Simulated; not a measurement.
Zn:
```
CELL_PARAMETERS angstrom
      2.53799     0.00000     0.00000
     -1.26900     2.19797     0.00000
      0.00000     0.00000    26.00000
ATOMIC_POSITIONS crystal
  Zn 0.00000 0.00000 0.50000
```
The layer is periodic in x and y and isolated along z.

Relaxed with PBE.

Question: All from DFT-PBE with PAW potentials, unless another level is named. Give the electronic character.

Answer: metallic.

Question: Predict the work function.

Answer: 4.11 eV.

Space group P6/mmm (flat triangular-type). The layer was typed in or built on a layer type; whether it exists free-standing was not checked. It is flat by the symmetry kept. Symmetry was held in the PBE relaxation; whether a distortion lowers the energy is not shown.

Potentials: the later of the program's two PAW sets.
